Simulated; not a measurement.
## Screening candidate structures of ZnIn2O4

Level of theory: DFT PBE, scalar-relativistic, plane waves, PAW. The screen uses 420 eV, coarse Γ-centred meshes (up to 0.6 Å⁻¹ on the start cell), Gaussian smearing of 0.15 eV, tolerances of 0.08 eV/Å and 0.8 GPa and 16 steps at most, with the symmetry of each start kept. No spin polarisation. Energies are free energies per atom, good to about 0.1 eV/atom between metallic cells, end volumes are rough, and groups of ends are read at 0.1 Å.

The candidates are structure types from databases with the species swapped, cells proposed by chemical analogy and random cells on Wyckoff sites, with guessed sizes.

```csv
#,made from,sites,V start (Å³/atom)
1,MgIn2Te4 cell (Cm),"Zn 2a; In 4b; O 4b, 2a, 2a",17.8
2,proposed by analogy (I-4),"Zn 2a; In 2d, 2b; O 8g",15.0
3,random sites (P6/mmm),Zn 1b; In 2d; O 4h,17.4
4,random sites (C2/m),"Zn 2b; In 2a, 2c; O 8j",16.2
5,random sites (P6/mmm),"Zn 1b; In 2e; O 2d, 2c",14.2
6,Sr2VO4 cell (I4/mmm),"Zn 2a; In 4e; O 4c, 4e",12.2
7,random sites (P6/mmm),"Zn 1b; In 2c; O 3g, 1a",16.3
8,random sites (P6/mmm),Zn 1a; In 2d; O 4h,14.0
9,random sites (Fmm2),"Zn 4a; In 8b; O 8c, 8b",13.9
10,random sites (P6/mmm),Zn 1b; In 2e; O 4h,15.0
11,proposed by analogy (R3m),"Zn 3a; In 3a, 3a; O 3a, 3a, 3a, 3a",13.3
12,La2PdO4 cell (I4/mmm),"Zn 2a; In 4e; O 4c, 4d",13.4
13,random sites (F-43m),"Zn 4a; In 4b, 4c; O 16e",15.2
14,random sites (Pmm2),Zn 1c; In 2h; O 4i,14.9
15,Li2MnBr4 cell (I4/mmm),"Zn 2b; In 4d; O 4e, 4c",14.1
16,HoTi2Ga4 cell (I4/mmm),Zn 2a; In 4d; O 8h,13.9
17,proposed by analogy (Fd-3m),Zn 8a; In 16d; O 32e,13.5
18,NaNb2S4 cell (P3m1),"Zn 1b; In 1a, 1b; O 1c, 1c, 1c, 1c",14.3
19,Rb2CrCl4 cell (C2/m),"Zn 2a; In 4i; O 4e, 4i",13.9
20,random sites (P6mm),"Zn 1a; In 2b; O 2b, 2b",16.9
21,Ce2CdSb4 cell (P-4m2),"Zn 1c; In 2g; O 2g, 1b, 1a",14.6
22,proposed by analogy (Imma),"Zn 4c; In 4e, 4a; O 8i, 8h",13.4
23,random sites (P-4),Zn 1c; In 2g; O 4h,16.8
```

Question: Rank the ends, and say which starts fall together.

Answer: The lowest end has space group Fd-3m (No. 227) and 13.2 Å³/atom; only candidate 17 reaches it. The lowest start before relaxing, candidate 17, is that one. 2 other ends lie within 0.1 eV/atom of it, so the top isn't resolved yet.

```csv
#,E start (eV/atom),E end (eV/atom),end group,V end (Å³/atom),finished,same end as
17,0.00,0.00,Fd-3m,13.2,yes,-
22,0.03,0.02,Imma,13.1,yes,-
11,0.09,0.04,R3m,13.5,yes,-
1,0.45,0.14,I-42m,16.7,yes,-
2,0.38,0.16,I-4,16.5,yes,-
23,2.27,0.17,P-42m,16.0,yes,-
15,0.35,0.24,I4/mmm,12.8,yes,-
12,0.37,0.31,I4/mmm,12.3,yes,-
18,0.83,0.42,P3m1,15.3,yes,-
19,0.82,0.43,C2/m,13.1,yes,-
6,0.74,0.48,I4/mmm,12.4,yes,-
16,1.68,0.56,I4/mmm,12.5,yes,-
4,2.54,0.56,C2/m,14.5,stopped early,-
21,1.21,0.58,P-4m2,13.1,yes,-
7,1.78,0.60,P6/mmm,13.0,yes,-
14,1.42,0.90,Pmmm,17.0,yes,-
9,2.02,1.00,Fmm2,16.6,stopped early,-
10,2.04,1.45,P6/mmm,19.7,yes,-
5,3.13,1.62,P6/mmm,14.8,yes,-
8,2.17,1.77,P6/mmm,22.1,yes,-
20,2.73,1.90,P6mm,22.4,yes,-
13,2.44,2.02,F-43m,17.7,yes,-
3,3.34,2.05,P6/mmm,31.4,yes,-
```

Energies count from the lowest end; groups are read at 0.1 Å. Cells stopped early, at the step cap or the time limit, are upper bounds. Ends are matched loosely, so a merged end can be a slightly distorted copy, and ends listed apart can be strained forms of one structure.

The runs shown took about 19 CPU minutes on Intel(R) Xeon(R) Platinum 8375C CPU @ 2.90GHz (Ice Lake), a shared host. Some types were kept out of the candidates beforehand, so the set may lack a known form.
